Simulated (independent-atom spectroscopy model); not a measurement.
## Yb₃PbO: electron backscattering and penetration

Material: Yb₃PbO, density 10.747 g/cm³ (from a cell in the Crystallography Open Database). Monte Carlo simulation with 6000 electron tracks, free-atom Dirac elastic cross sections and the Joy-Luo stopping power; no straggling, secondaries or channelling.

Input settings:

```yaml
task: "sem"
elements: ["Yb", "Pb", "O"]
counts: [3, 1, 1]
density: 10.747   # g/cm^3
beam_energy: [2, 15, 30]   # keV
tilt: 0   # deg
```

Beam tilt 0° from the normal.

| beam (keV) | backscatter coefficient | mean exit energy / beam energy | depth holding 99 % of tracks (nm) | median deposition depth (nm) | radius holding 90 % of exits (nm) |
| --- | --- | --- | --- | --- | --- |
| 2 | 0.43 | 0.72 | 38 | 10 | 16 |
| 15 | 0.46 | 0.77 | 580 | 170 | 290 |
| 30 | 0.48 | 0.77 | 1700 | 500 | 910 |

Run: 1.3 s of CPU time on 1 thread of Intel(R) Xeon(R) Processor @ 2.60GHz (shared host), peak memory 0.87 GiB.
